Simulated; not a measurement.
Input:

Input:
```yaml
crystal:
  lattice:
    - [5.3178689055, 0.0, 0.0]
    - [0.0, 5.3178689055, 0.0]
    - [0.0, 0.0, 3.8872281879]
  atoms:
    - { symbol: Li, position: [0.5, 0.0, 0.5] }
    - { symbol: Li, position: [0.0, 0.5, 0.5] }
    - { symbol: Ta, position: [0.0, 0.0, 0.0] }
    - { symbol: Ta, position: [0.5, 0.5, 0.0] }
    - { symbol: O, position: [0.0, 0.0, 0.5] }
    - { symbol: O, position: [0.5, 0.5, 0.5] }
    - { symbol: O, position: [0.6745293095, 0.1745293095, 0.0] }
    - { symbol: O, position: [0.3254706905, 0.8254706905, 0.0] }
    - { symbol: O, position: [0.8254706905, 0.6745293095, 0.0] }
    - { symbol: O, position: [0.1745293095, 0.3254706905, 0.0] }
kpoints:
  mp_grid: { grid: [5, 5, 7] }
  band_path:
    path:
      - [[0.0, 0.0, 0.0], [0.0, 0.5, 0.0], [0.5, 0.5, 0.0], [0.0, 0.0, 0.0], [0.0, 0.0, 0.5], [0.0, 0.5, 0.5], [0.5, 0.5, 0.5], [0.0, 0.0, 0.5]]  # Γ-X-M-Γ-Z-R-A-Z
      - [[0.0, 0.5, 0.0], [0.0, 0.5, 0.5]]  # X-R
      - [[0.5, 0.5, 0.0], [0.5, 0.5, 0.5]]  # M-A
      - [VBM, CBM]
    npoints: 12
basis: { xc_grid: 2 }
hamiltonian:
  xc: lda
  pseudopotentials: { kind: paw }
scf:
  n_extra_bands: 20
  convergence: { dr2_threshold: 0.0000000001 }
  occupations: { method: fixed }
checkpoint: { write: static.run }
output:
  forces: true
  stress: true
  eigenvalues: true
  cutoff_correction: 700 eV
  dos:
    e_range: [-15.0, 12.0]
    de: 0.05
    nscf_kmesh: { grid: [8, 8, 11] }
    projected: { site_lists: { cell: [Li, O, Ta] } }
```

Output (shortened):

```
Pseudopotential: Li, paw, valence charge 3
Pseudopotential: Ta, paw, valence charge 13
Pseudopotential: O, paw, valence charge 6
Functional definition: SPW92
Crystal: 10 atoms, lattice volume = 109.930 Å³
Basis set: ecut = 420 eV, 2125 PW (Γ), exchange–correlation on 72×72×54 points (8 copies of the dense FFT grid, shifted against one another)
Bands: 54, of which v1, the nominal top of the filled ones, is band 34 counted from 1 (33 counted from 0)
Symmetry: 16 space group operations
Space group: P4/mbm (ITA 127), of the structure as read, at distance tolerance 4.8e-5 Å
k-points: 24 of 175
SCF iter   1: F=—  HF=-23111.894223 eV  |F-HF|=—  |Δ(HF+E_count)|=         —  Δρ=2.13e-2  dr2=4.84e-1  ethr=1.77e-3  ⟨swp⟩=4.5  Hψ=4557  notcnv=0  defer=401
preconditioner: auto → Resta (q_TF=auto, 2.518 Å⁻¹)
SCF iter   2: F=—  HF=-23111.782775 eV  |F-HF|=—  |Δ(HF+E_count)|=   1.11e-1  Δρ=7.72e-3  dr2=3.21e-2  ethr=7.12e-4  ⟨swp⟩=2.2  Hψ=1907  notcnv=0  defer=418
SCF iter   3: F=—  HF=-23111.772788 eV  |F-HF|=—  |Δ(HF+E_count)|=   9.99e-3  Δρ=2.35e-3  dr2=2.93e-3  ethr=4.73e-5  ⟨swp⟩=2.0  Hψ=1583  notcnv=0  defer=431
SCF iter   4: F=—  HF=-23111.771485 eV  |F-HF|=—  |Δ(HF+E_count)|=   1.30e-3  Δρ=5.20e-4  dr2=2.01e-4  ethr=4.30e-6  ⟨swp⟩=2.0  Hψ=1658  notcnv=0  defer=431
SCF iter   5: F=—  HF=-23111.771453 eV  |F-HF|=—  |Δ(HF+E_count)|=   3.27e-5  Δρ=2.43e-4  dr2=5.74e-5  ethr=2.95e-7  ⟨swp⟩=2.0  Hψ=1508  notcnv=0  defer=327
SCF iter   6: F=—  HF=-23111.771446 eV  |F-HF|=—  |Δ(HF+E_count)|=   6.77e-6  Δρ=4.09e-5  dr2=1.86e-6  ethr=8.44e-8  ⟨swp⟩=2.0  Hψ=1486  notcnv=0  defer=327
SCF iter   7: F=—  HF=-23111.771446 eV  |F-HF|=—  |Δ(HF+E_count)|=   1.89e-7  Δρ=1.40e-5  dr2=2.88e-7  ethr=2.73e-9  ⟨swp⟩=2.1  Hψ=1387  notcnv=0  defer=327
SCF iter   8: F=—  HF=-23111.771446 eV  |F-HF|=—  |Δ(HF+E_count)|=   1.95e-8  Δρ=2.17e-6  dr2=4.74e-9  ethr=4.24e-10  ⟨swp⟩=2.3  Hψ=1518  notcnv=0  defer=327
SCF iter   9: F=-23111.771446 eV  HF=-23111.771446 eV  |F-HF|=1.09e-11  |Δ(HF+E_count)|=  6.40e-10  Δρ=2.79e-7  dr2=5.65e-11  ethr=1.00e-12  ⟨swp⟩=10.1  Hψ=7799  notcnv=0
SCF 1 converged in 9 iterations: F = -23111.771446 eV  dr2 = 5.65e-11
NSCF: frozen V_eff on 40 k-points
NSCF: frozen V_eff on 40 k-points
NSCF: frozen V_eff on 40 k-points
NSCF: frozen V_eff on 40 k-points
NSCF: frozen V_eff on 26 k-points
NSCF: frozen V_eff on 11 k-points
NSCF: frozen V_eff on 10 k-points
NSCF: frozen V_eff on 10 k-points
NSCF: frozen V_eff on 10 k-points
NSCF: frozen V_eff on 5 k-points
NSCF: frozen V_eff on 124 k-points
NSCF: frozen V_eff on 90 k-points
SCF converged after 9 iterations
Free energy (F): -23111.771446 eV
Harris-Foulkes:  -23111.771446 eV  (|F-HF|=1.09e-11)
Internal energy: -23111.771446 eV  (E = F + TS)
E sigma→0 (E₀):  -23111.771446 eV
Estimated correction to a cutoff of 700 eV: -0.052331 eV
Fermi energy:    7.475753 eV
--- Per-component energies (eV) ---
  E_band       = -629.093027
  E_kinetic    = 1820.426876
  E_local      = -4299.522435  (includes V_loc(G=0)·N_el)
  E_nonlocal   = 274.316557
  E_hartree    = 1525.979465
  E_xc         = -889.244690
  E_vxc        = -994.251370  (∫ρ·V_xc dr)
  E_paw        = -17219.568626  (= ΣΔE_a)
  E_vpaw       = -482.036472  (= ΣTr[D̂ρ^β])
  E_aug_tail   = 0.015142  (compensation charges beyond the density's cutoff)
  E_ewald      = -4325.273069
  E_core_change = 1.099334  (= ΣΔE_core)
  E_smearing   =  0.000000  (= −TS)
  E_closure    = 0.000000  (closes the sum)
  Σ components = -23111.771446   (vs F -23111.771446, Δ=0.00e0)
  [band-id]    e_kinetic+e_local+e_nonlocal+2·e_hartree+e_vxc+e_vpaw+e_augmentation_tail = -629.092773   (vs E_band -629.093027, Δ=2.54e-4)
--- Forces (eV/Å), atoms counted from 1 ---
  atom   1  Li     0.00000000     0.00000000     0.00000000
  atom   2  Li     0.00000000     0.00000000     0.00000000
  atom   3  Ta     0.00000000     0.00000000     0.00000000
  atom   4  Ta     0.00000000     0.00000000     0.00000000
  atom   5  O      0.00000000     0.00000000     0.00000000
  atom   6  O      0.00000000     0.00000000     0.00000000
  atom   7  O     -0.00014293    -0.00014293     0.00000000
  atom   8  O      0.00014293     0.00014293     0.00000000
  atom   9  O      0.00014293    -0.00014293     0.00000000
  atom  10  O     -0.00014293     0.00014293     0.00000000
  max |Σ_I F_I| component: 0.00e0 eV/Å
--- Stress (GPa, compression-positive) ---
       -0.018461       0.000000       0.000000
        0.000000      -0.018461       0.000000
        0.000000       0.000000      -0.018450
  P = ⅓ Tr σ = -0.0185 GPa (-0.185 kbar)
--- Band table (eV; the first three rows and the last of 24) ---
  k-point 0: bands = ["-59.5512", "-59.5483", "-35.7788", "-35.7777", "-26.2757", "-26.2757", "-26.2235", "-26.2108", "-26.1360", "-26.1360", "-10.1642", "-9.5760", "-9.3219", "-9.2643", "-7.8585", "-7.8585", "2.1350", "2.2512", "2.3980", "4.5707", "4.6274", …
  k-point 1: bands = ["-59.5511", "-59.5482", "-35.7787", "-35.7776", "-26.2745", "-26.2745", "-26.2473", "-26.2343", "-26.1349", "-26.1349", "-10.0552", "-9.3340", "-9.2617", "-9.1900", "-7.8502", "-7.8502", "2.1389", "2.2561", "2.4036", "3.8069", "3.8069", …
  k-point 2: bands = ["-59.5509", "-59.5480", "-35.7785", "-35.7773", "-26.3001", "-26.2864", "-26.2719", "-26.2719", "-26.1326", "-26.1326", "-9.8995", "-9.2558", "-8.7497", "-8.7317", "-7.8315", "-7.8315", "2.1473", "2.2673", "2.4128", "2.9685", "2.9685", …
  k-point 23: bands = ["-59.5494", "-59.5491", "-35.7778", "-35.7777", "-26.3354", "-26.3340", "-26.2776", "-26.2646", "-26.1387", "-26.1252", "-9.2892", "-9.1249", "-8.3228", "-8.2181", "-8.2113", "-8.1353", "1.8755", "1.8844", "1.9948", "2.2549", "2.3490", …
```

Cost: about 60 core-seconds (a rough figure) on shared cores.

The workflow started from a Materials Project entry (that database holds measured and hypothetical structures alike); the Crystallography Open Database copy checked does not list it. It is not the phase usual at ambient conditions (space group No. 161). Symmetry was held in the LDA relaxation. At this level the phase is dynamically unstable (imaginary phonons). No spin polarisation was allowed. Scalar-relativistic: spin–orbit coupling is off unless named, which matters more the heavier the elements.

Potentials: the later of the program's two PAW sets.

The program is a plane-wave DFT code.
